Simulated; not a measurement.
TiPbO3:
```xyz
5
Lattice="3.9350 0.0000 0.0000 0.0000 3.9350 0.0000 0.0000 0.0000 3.9350" Properties=species:S:1:pos:R:3 pbc="T T T"
Pb     0.0000     0.0000     0.0000
Ti     1.9675     1.9675     1.9675
O      0.0000     1.9675     1.9675
O      1.9675     1.9675     0.0000
O      1.9675     0.0000     1.9675
```

Tensor components refer to the Cartesian frame of this cell.

**Question.** Give the high-frequency dielectric tensor and the Born effective charge tensors of the independent atoms from DFPT, DFT-r²SCAN with PAW potentials.

**Answer.** 
ε∞:
```
7.59  0.00  0.00
0.00  7.59  0.00
0.00  0.00  7.59
```
Z* of atom 1 (Pb), rows: field, columns: displacement, in e:
```
3.87  0.00  0.00
0.00  3.87  0.00
0.00  0.00  3.87
```
Z* of atom 2 (Ti), rows: field, columns: displacement, in e:
```
7.09  0.00  0.00
0.00  7.09  0.00
0.00  0.00  7.09
```
Z* of atom 3 (O), rows: field, columns: displacement, in e:
```
-5.81   0.00   0.00
 0.00  -2.58   0.00
 0.00   0.00  -2.58
```

Static charges for comparison (Bader): Pb1 +1.45, Ti2 +2.35, O3 -1.27 e. Born charges measure polarisation by displacement and can exceed these by far.

Space group Pm-3m (cubic perovskite). This is a known high-temperature phase of the composition, computed here at zero pressure and temperature. Symmetry was held in the r²SCAN relaxation. At this level the phase is dynamically unstable (imaginary phonons). No spin polarisation was allowed. Spin–orbit coupling is left out wherever it is not named.

Potentials: the later of the program's two PAW sets.
